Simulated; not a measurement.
ZnInGaO₄:
```xyz
7
Lattice="1.6552 0.9556 8.5887 -1.6552 0.9556 8.5887 0.0000 -1.9113 8.5887" Properties=species:S:1:pos:R:3 pbc="T T T"
In     0.0000     0.0000    25.6870
Ga     0.0000     0.0000     5.4854
Zn     0.0000     0.0000    20.1299
O      0.0000     0.0000     3.5176
O      0.0000     0.0000    22.6478
O      0.0000     0.0000     7.4370
O      0.0000     0.0000    18.1601
```

Relaxed with r²SCAN. Special points in fractions of this cell's reciprocal vectors: Γ (0.000, 0.000, 0.000); T (0.500, 0.500, 0.500); H2 (0.825, 0.175, 0.500); H0 (0.500, -0.175, 0.175); L (0.500, 0.000, 0.000); S0 (0.337, -0.337, 0.000); S2 (0.663, 0.000, 0.337); F (0.500, 0.000, 0.500).

Task: List the band energies nearest the valence-band maximum at these points for r²SCAN (plane waves, PAW).

Result: In eV from the valence-band maximum; about four levels below and three above (degenerate sets whole), none deeper than 8.9 eV; points with the same levels are listed once.

```csv
k,below,above
Γ,-0.87 -0.87 -0.60 0.00 0.00,1.77 4.95 5.59
T,-0.89 -0.89 0.00 0.00,3.11 3.42 5.94
H2,-1.61 -1.45 -0.77 -0.46,7.23 8.46 8.73
L,-1.21 -1.20 -0.59 -0.35,5.92 6.71 7.31
S0,-1.61 -1.44 -0.77 -0.46,7.24 8.48 8.74
F,-1.36 -1.24 -0.88 -0.52,6.04 6.55 7.26
```

Space group R3m: a model ordering with Ga and Zn in separate layers, whereas in the real crystal they share one site at random. Symmetry was held in the r²SCAN relaxation. Spin–orbit coupling is left out wherever it is not named.

Potentials: the later of the program's two PAW sets.
